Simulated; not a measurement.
AgF$_{2}$:
```
CELL_PARAMETERS angstrom
      5.12935     0.00000     0.00000
      0.00000     5.61186     0.00000
     -0.00001     0.00000     5.73789
ATOMIC_POSITIONS crystal
  Ag 0.50000 0.00000 0.50000
  Ag 0.50000 0.50000 0.00000
  Ag 0.00000 0.50000 0.50000
  Ag 0.00000 0.00000 0.00000
  F  0.68467 0.30414 0.63068
  F  0.31533 0.69586 0.36932
  F  0.31533 0.80414 0.86932
  F  0.68467 0.19586 0.13068
  F  0.18467 0.19586 0.36932
  F  0.81533 0.80414 0.63068
  F  0.81533 0.69586 0.13068
  F  0.18467 0.30414 0.86932
```
The run is spin-polarised; directions of the spins, atom by atom: ↓ ↓ ↑ ↑ 0 0 0 0 0 0 0 0.

Relaxed with r²SCAN+D4. Independent-particle spectrum: no excitons, no local fields, no scissors shift; 0.1 eV broadening; ε₁ of the summed bands alone.

**Question.** Tabulate the dielectric function from r²SCAN+D4 in a plane-wave PAW code.

**Answer.** 

```
E (eV)  ε₁ xx  ε₂ xx  ε₁ yy  ε₂ yy  ε₁ zz  ε₂ zz
------  -----  -----  -----  -----  -----  -----
0.0      8.24   0.00   9.90   0.00   3.46   0.00
0.3      8.57   0.00  10.34   0.00   3.51   0.00
0.6      9.93   0.00  12.22   0.00   3.69   0.00
0.9     16.45   2.04  21.09   5.54   4.44   0.37
1.2      1.15  21.52   0.45  20.37   3.39   1.07
1.5     -1.16   2.95   3.18   4.64   4.84   0.77
1.8      4.46   3.45   3.16   7.49   2.57   3.83
2.1      1.49   5.08  -1.78   6.65   1.23   1.39
2.4      0.41   3.52  -0.36   2.96   1.45   0.85
2.7      2.19   2.52   2.06   2.34   1.87   0.34
3.0      0.99   4.00   1.08   4.09   2.16   0.32
3.3     -0.19   1.91  -0.40   2.47   2.25   0.32
3.6      1.54   0.87   1.88   1.45   2.62   0.14
3.9      1.54   1.97   0.06   2.54   2.70   0.68
4.2      1.56   1.94   1.43   0.90   2.63   0.84
4.5      1.51   1.57   1.72   2.39   2.44   0.76
4.8      1.70   1.64   0.93   1.83   2.70   0.69
5.1      1.03   2.38   1.18   2.02   2.46   1.41
5.4      0.78   1.38   0.36   1.67   2.17   0.87
5.7      0.89   0.94   0.53   0.90   2.16   1.15
6.0      1.25   0.79   1.02   0.67   2.08   0.79
6.3      1.35   0.75   1.36   0.67   2.21   0.73
6.6      1.50   0.83   1.41   0.95   2.19   0.91
6.9      1.49   0.80   1.40   0.86   2.14   0.84
7.2      1.52   0.72   1.48   0.78   2.12   0.80
7.5      1.64   0.69   1.59   0.78   2.18   0.77
7.8      1.73   0.69   1.66   0.83   2.22   0.78
8.1      1.83   0.74   1.71   0.87   2.26   0.79
8.4      1.87   0.81   1.74   0.92   2.31   0.82
8.7      1.91   0.87   1.78   0.99   2.40   0.90
9.0      1.90   0.93   1.73   1.08   2.39   1.02
9.3      1.91   0.97   1.66   1.01   2.31   1.08
9.6      1.92   1.02   1.74   0.99   2.33   1.02
9.9      1.88   1.08   1.84   1.05   2.46   1.06
10.2     1.86   1.10   1.87   1.29   2.68   1.30
10.5     1.88   1.09   1.57   1.25   2.54   1.50
10.8     1.90   1.12   1.65   1.17   2.60   1.73
11.1     2.06   1.17   1.75   1.18   2.42   2.22
11.4     2.02   1.47   1.79   1.39   1.69   2.32
11.7     1.84   1.66   1.70   1.54   1.34   2.13
12.0     1.53   1.68   1.50   1.63   1.15   1.83
```

**Question.** From ε at 1.9 eV (xx: 4.03 + 5.48i), find n, k, the normal reflectivity and the absorption coefficient.

**Answer.** n = 2.33, k = 1.177, R = 25 %, α = 2kE/ħc = 230000 cm⁻¹.

With all bands, ε∞ without local fields is 8.57 (xx), 10.2 (yy), 3.79 (zz).

Space group Pbca. The workflow started from a Materials Project entry (that database holds measured and hypothetical structures alike); the Crystallography Open Database files this formula in space group No. 61, but the cells were not matched. Whether it is the stable phase at ambient conditions was not checked. Symmetry was held in the r²SCAN+D4 relaxation, as lowered by the spin order; whether a distortion lowers the energy is not shown. The final state is antiferromagnetic; a run set up as ferromagnetic ended in this order too, which doesn't prove it the ground state. Other orbital occupations within this spin state were not tried. No Hubbard U is applied. Spin–orbit coupling is left out wherever it is not named.

Potentials: the earlier of the program's two PAW sets. The files were generated under PBE; for other functionals the program regenerates the frozen cores, and for LDA and PBEsol the local potential too.
